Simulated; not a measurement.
A scan (energy over volume and axial ratio; atoms clamped) gave these values. Computed with PBE (plane waves to 420 eV, PAW, scalar-relativistic).

| Quantity | Value |
|---|---|
| Shear modulus C′ = (C11 − C12)/2 (fit, atoms clamped) | 22 GPa |

Q: Of these crystals, all scanned alike, which one is it?
A. GaN (zinc blende)
B. KF (rock salt)
C. hypothetical PbTe (zinc blende)
D. Mg₂Ge (anti-fluorite)

A: B, KF (rock salt). The others have, for the shear modulus C′ = (C11 − C12)/2: PbTe 2 GPa, Mg2Ge 43 GPa, GaN 61 GPa

All were relaxed with their symmetry unable to fall. PbTe was placed on the zincblende prototype; in this space group it isn't among the measured cells at hand, so it is a hypothetical phase, unless it forms under other conditions; the measured ambient cells at hand have space group No. 225. Spin-orbit coupling is left out.

(A scan under strain: stresses follow from slopes of the energy per volume, elastic moduli from its curvatures.)
